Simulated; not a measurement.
Rb₃InF₆ single point

The input, for the program (plane waves, PAW):

```yaml
crystal:
  lattice:
    - [0.033678, 4.710753, 4.638273]
    - [4.684194, 0.03805, 4.6339]
    - [4.660845, 4.683031, 0.0614]
  atoms:
    - { symbol: In, position: [0.968033, 0.991294, 0.965883] }
    - { symbol: Rb, position: [0.504627, 0.479572, 0.515182] }
    - { symbol: Rb, position: [0.257013, 0.252933, 0.241602] }
    - { symbol: Rb, position: [0.765825, 0.748205, 0.791927] }
    - { symbol: F, position: [0.179556, 0.230431, 0.801657] }
    - { symbol: F, position: [0.758907, 0.773219, 0.208031] }
    - { symbol: F, position: [0.799448, 0.251261, 0.215666] }
    - { symbol: F, position: [0.254165, 0.736822, 0.803943] }
    - { symbol: F, position: [0.284716, 0.781602, 0.208425] }
    - { symbol: F, position: [0.754917, 0.237476, 0.764468] }
kpoints:
  mp_grid: { grid: [4, 4, 4], shift: [0.0, 0.0, 0.0] }
magnetization:
  spin_polarized: false
scf:
  occupations: { method: fermi_dirac }
  lower_state_search: "off"
  max_iter: 200
hamiltonian:
  pseudopotentials: { kind: paw }
  xc: pbe
basis:
  ecutwfc: 420
  fft_grid_basis: typed
output:
  forces: true
  stress: true
  eigenvalues: true
  populations: true
  elf: true
  write_potential: true
  volumetric_format: npy
  dos:
    e_range: [-12, 8]
    de: 0.05
    projected: { site_lists: { F: [F], In: [In], Rb: [Rb] } }
checkpoint:
  read: saved_state
```

The saved state is an earlier solution for the same cell, perhaps on another mesh. 

Parts of the output:

```
Pseudopotentials: kind: paw
Pseudopotential: In, paw, valence charge 13, recommended cutoff 420 eV (normal), In.paw
Pseudopotential: Rb, paw, valence charge 9, recommended cutoff 420 eV (normal), Rb.paw
Pseudopotential: F, paw, valence charge 7, recommended cutoff 420 eV (normal), F.paw
Functional definition: PBE
  exchange = pbe_x(kappa = kappa, mu = beta*pi^2/3)
  correlation = pbe_c(beta = beta)
Crystal: 10 atoms, lattice volume = 200.580 Å³
Basis set: ecut = 420 eV, 3877 PW (Γ), exchange–correlation on 90×90×90 points (8 copies of the dense FFT grid, shifted against one another)
Bands: 51, of which v1, the nominal top of the filled ones, is band 41 counted from 1 (40 counted from 0)
Symmetry: 1 space group operations
Space group: P1 (ITA 1), of the structure as read, at distance tolerance 5.9e-5 Å
k-points: 36 of 64 (time reversal used)
Initial density: read from a saved state, or passed on in memory by an earlier SCF of this step, an earlier step, the calling program or the single point that the run made first
Functional: x = pbe(κ = 0.804, μ = 0.2195), c = pbe(β = 0.0667)
Free energy (F): -20258.2307 eV
Harris-Foulkes:  -20258.2307 eV  (|F-HF|=6.66e-8)
Internal energy: -20258.2307 eV  (E = F + TS)
E sigma→0 (E₀):  -20258.2307 eV
Entropy (-TS):    0.0000 eV (-0.000 meV/atom)
Fermi energy:    4.5885 eV
--- Per-component energies (eV) ---
  E_band       = -512.7994
  E_kinetic    = 2067.9607
  E_local      = -7228.9969  (includes V_loc(G=0)·N_el)
  E_nonlocal   = 1332.7467
  E_hartree    = 2631.5389
  E_xc         = -1088.1812
  E_vxc        = -1126.9831  (∫ρ·V_xc dr)
  E_paw        = -13218.6450  (= ΣΔE_a)
  E_vpaw       = -820.6165  (= ΣTr[D̂ρ^β])
  E_aug_tail   = 0.0124  (compensation charges beyond the density's cutoff)
  E_ewald      = -4754.6662
  E_smearing   =  0.0000  (= −TS)
--- Forces (eV/Å), atoms counted from 1 ---
  atom   1  In     2.3072     3.7985     3.0518
  atom   2  Rb     0.0490    -1.1939    -0.5903
  atom   3  Rb    -0.1255    -0.1725    -0.1506
  atom   4  Rb    -0.3713    -0.3333    -0.5591
  atom   5  F     -0.6427    -0.4850    -0.2181
  atom   6  F      0.1920     0.1608    -0.3352
  atom   7  F     -1.4063    -0.2625    -0.7182
  atom   8  F      0.0384    -0.2388    -0.1070
  atom   9  F     -0.0042    -1.2915    -0.3472
  atom  10  F     -0.0367     0.0182    -0.0262
--- Stress (GPa, compression-positive) ---
        2.2830      -0.3523      -1.7438
       -0.3523       6.0005      -1.4584
       -1.7438      -1.4584       2.7353
  P = ⅓ Tr σ = 3.6729 GPa (36.729 kbar)
--- Löwdin populations: 10 sites ---
  site symbol       q [e]
     0     In     11.6899
     1     Rb      8.0997
     2     Rb      8.0873
     3     Rb      8.0800
     4      F      7.6038
     5      F      7.5764
     6      F      7.6635
     7      F      7.5915
     8      F      7.6983
     9      F      7.5875
  spilling = 0.0039 (of n_electrons = 82.0000)
```

Origin: a cell with some sites substituted, so it need not be a known compound. Caveats: atoms or cell far from equilibrium.

Run time: the run behind this (10 atoms in its input) needed 42 s of wall time on 2 threads (processor not recorded). The program was a development build.
